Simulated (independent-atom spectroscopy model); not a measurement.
**Ion backscattering of LaHg₂**

Material: LaHg₂, density 11.575 g/cm³ (from a cell in the Crystallography Open Database). Simulated ion backscattering from a thin film (Rutherford cross sections with L'Ecuyer screening, mean atomic weights, no energy loss or resonances); ideal resolution, and atoms about as light as the ion give no peak.

Conditions: 2 MeV ⁴He ions, scattering angle 150°.

```csv
energy (keV),assignment,relative intensity,kinematic factor,cross section (b/sr)
1796,La,25.5,0.8980,4.78
1856,Hg,100.0,0.9282,9.36
```

Q: How do the shares of the listed intensity compare with the atomic fractions?

A: Hg: 79.7 % of the intensity, 66.7 % of the atoms; La: 20.3 % of the intensity, 33.3 % of the atoms. The Rutherford cross section grows roughly as Z².
